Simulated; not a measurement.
Values for one crystal, relaxed and computed with PBEsol in a plane-wave PAW code; other levels are named.

| Quantity | Result |
|---|---|
| Volume per atom | 10.51 Å³ |
| Electronic character | metallic (no gap) |
| Highest zone-centre frequency | 98.5 meV |
| Density of states at the Fermi level | 0.26 states/eV per atom (mean over ±0.08 eV) |
| Bulk modulus (Birch–Murnaghan fit) | 272 GPa |
| Pressure derivative B′ | 4.5 |
| Formation energy from the elements (no fitted shifts) | -41 kJ/mol-atom |

Task: Which of these materials gives this?
(A) SiB2Mo2, Cmmm (Si on 2a, Mo on 4j, B on 4i)
(B) BW2, P4/nmm (W on 2a, W on 2c, B on 2c)
(C) V3Si, Fm-3m (Si on 4a, V on 4b, V on 8c)
(D) TiSi2, Cmcm (Ti on 4c, Si on 4c, Si on 4c)

Result: A, SiB2Mo2, Cmmm (Si on 2a, Mo on 4j, B on 4i)

The start of the workflow was typed in or built on a structure type; neither database checked (COD, Materials Project) lists it. Its standing as an ambient phase is unchecked. The cell was relaxed with PBEsol under the symmetry of its start; its stability against distortions is not shown here. The run is not spin-polarised. The references are the lowest solids computed at this level, not always the standard phases. Scalar-relativistic: spin–orbit coupling is off unless named, which matters more the heavier the elements.

Potentials: the earlier of the program's two PAW sets. The files were generated under PBE; for other functionals the program regenerates the frozen cores, and for LDA and PBEsol the local potential too.
